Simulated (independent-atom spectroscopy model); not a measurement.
Simulated: specular X-ray reflectivity by Parratt recursion with Névot-Croce roughness and Henke factors; no beam divergence or background; θ is the grazing angle of incidence, not 2θ. Photon energy 10000 eV (λ = 1.2398 Å).

Q: A film of W lies on SiC (density 3.21 g/cm³, roughness 0.14 nm). What thickness, density and surface roughness give this curve?

(θ (°), log₁₀ R): (0.100, -0.01), (0.150, -0.02), (0.200, -0.03), (0.250, -0.05), (0.300, -0.06), (0.350, -0.11), (0.400, -0.25), (0.450, -1.25), (0.500, -1.00), (0.550, -1.23), (0.600, -2.44), (0.650, -1.76), (0.700, -1.66), (0.750, -2.19), (0.800, -3.16), (0.850, -2.25), (0.900, -2.19), (0.950, -2.68), (1.000, -3.88), (1.050, -2.75), (1.100, -2.59), (1.150, -2.93), (1.200, -4.38), (1.250, -3.30), (1.300, -2.95), (1.350, -3.13), (1.400, -4.02), (1.450, -4.02), (1.500, -3.34), (1.550, -3.34), (1.600, -3.85), (1.650, -5.53), (1.700, -3.81), (1.750, -3.58), (1.800, -3.84), (1.850, -5.03), (1.900, -4.43), (1.950, -3.90), (2.000, -3.94), (2.050, -4.52), (2.100, -5.45), (2.150, -4.31), (2.200, -4.13), (2.250, -4.41), (2.300, -5.46), (2.350, -4.86), (2.400, -4.40), (2.450, -4.46), (2.500, -4.99), (2.550, -5.54)

A: The curve was made with thickness 15.6 nm, density 16.68 g/cm³ and roughness 0.33 nm. In a fit the fringe spacing fixes the thickness, the fringe contrast, and the critical angle where the film's is the higher one, the density, and the decay at high angle the roughness. Three successive clear minima on this grid, from 1.85° to 2.3°, give λ/(2Δsin θ) ≈ 16 nm without a refraction correction.
